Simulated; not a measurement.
SrO in space group P6_3/mmc (No. 194; Sr on 2d, O on 2c) at seven volumes, PBEsol in a plane-wave PAW code, shape and atoms relaxed at each. One row is withheld.

```json
[
 {"V (Å³/atom)": "18.060", "P (GPa)": "8.74", "gap on the k-mesh (eV)": "2.92"},
 {"V (Å³/atom)": "18.655", "P (GPa)": "5.34", "gap on the k-mesh (eV)": "2.81"},
 {"V (Å³/atom)": "19.250", "P (GPa)": "?", "gap on the k-mesh (eV)": "?"},
 {"V (Å³/atom)": "19.846", "P (GPa)": "0.00", "gap on the k-mesh (eV)": "2.61"},
 {"V (Å³/atom)": "20.441", "P (GPa)": "-2.09", "gap on the k-mesh (eV)": "2.51"},
 {"V (Å³/atom)": "21.037", "P (GPa)": "-3.87", "gap on the k-mesh (eV)": "2.42"},
 {"V (Å³/atom)": "21.632", "P (GPa)": "-5.37", "gap on the k-mesh (eV)": "2.33"}
]
```

Question: Fit the shown pressures and predict the withheld one.

Answer: P = (3/2)B₀(x^(7/2) − x^(5/2))[1 + (3/4)(B′ − 4)(x − 1)] with x = (V₀/V)^(2/3). Least squares on the six rows gives V₀ = 19.845 Å³/atom, B₀ = 75.3 GPa, B′ = 4.40. At V = 19.250, x = 1.0205 and P = 2.45 GPa. The run itself gave 2.45 GPa.

Question: Do the same for the gap.

Answer: A parabola in y = ln(V/V₀) gives E_g = 2.61 + (-3.3)y + (0)y² eV; at y = -0.0304 that is 2.71 eV. The run gave 2.71 eV.

The workflow started from a Materials Project entry (that database holds measured and hypothetical structures alike); the Crystallography Open Database copy checked does not list it. It is not the phase usual at ambient conditions (space group No. 225). Symmetry was held in the PBEsol relaxation; its stability against distortions is not shown here. Scalar-relativistic: spin–orbit coupling is off unless named, which matters more the heavier the elements.

Potentials: the later of the program's two PAW sets.
